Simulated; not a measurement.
## Zone-centre modes in Cs2YTlF6

Level of theory: DFT PBE, scalar-relativistic, plane waves, PAW. Settings: plane waves to 420 eV, k-mesh 4×4×4 (Γ-centred), Gaussian smearing 0.05 eV. Spin–orbit coupling is left out, which can shift energies with elements as heavy as these. No spin polarisation.

Reference structure (relaxed at this level; it needn't be the usual structure):

```yaml
crystal:
  lattice:
    - [0.00000, 4.90412, 4.90412]
    - [4.90412, 0.00000, 4.90412]
    - [4.90412, 4.90412, 0.00000]
  atoms:
    - { symbol: Cs, position: [0.75000, 0.75000, 0.75000] }
    - { symbol: Cs, position: [0.25000, 0.25000, 0.25000] }
    - { symbol: Y, position: [0.00000, 0.00000, 0.00000] }
    - { symbol: Tl, position: [0.50000, 0.50000, 0.50000] }
    - { symbol: F, position: [0.77742, 0.22258, 0.22258] }
    - { symbol: F, position: [0.22258, 0.22258, 0.77742] }
    - { symbol: F, position: [0.22258, 0.77742, 0.77742] }
    - { symbol: F, position: [0.22258, 0.77742, 0.22258] }
    - { symbol: F, position: [0.77742, 0.22258, 0.77742] }
    - { symbol: F, position: [0.77742, 0.77742, 0.22258] }
```

Harmonic modes by finite displacements of 0.02 Å, without the LO–TO term.

Question: At this geometry, is the structure stable against these modes?

Answer: No: 3 modes are unstable, the strongest at 67i cm⁻¹.

Question: List the wavenumbers in cm⁻¹.

Answer: 67i, 67i, 67i, 0, 0, 0, 17, 17, 17, 30, 30, 30, 65, 65, 65, 66, 66, 66, 166, 166, 166, 168, 168, 168, 346, 346, 346, 353, 353, 462.

Cost: 1 run of about 1.3 core-minutes, on Arm Neoverse V2 (shared hosts).